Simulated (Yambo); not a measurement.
ZnO (zinc blende, space group F-43m, No. 216) under isotropic strain of +1 % on all lattice vectors; a = 3.245 Å, b = 3.245 Å, c = 3.245 Å, α = 60.00°, β = 60.00°, γ = 60.00°. With the G0W0 scissor the direct gap on the mesh is 1.85 eV.

Question: Does this run resolve the lowest exciton, and if so, what are its energy and binding? (Yambo, PBEsol bands; 10×10×10 mesh, 5 valence and 1 conduction bands, static screening with 21 bands and a 4 Ry block, scissor 1.23 eV, Tamm-Dancoff.)

Answer: No. The lowest state covers only about 1 of the 1000 k points, so the mesh doesn't resolve it: its energy and its distance from the direct gap are mesh artefacts. An extended exciton needs a far denser mesh. The scissor comes from a G0W0 run whose convergence isn't established. 

Geometry strained from the cell relaxed with PBEsol, atoms relaxed again.

This is not the ordinary phase of the substance.

With a shallow 3d shell G0W0 needs far more bands and larger blocks than here, so the scissor is uncertain by tenths of an eV or more.
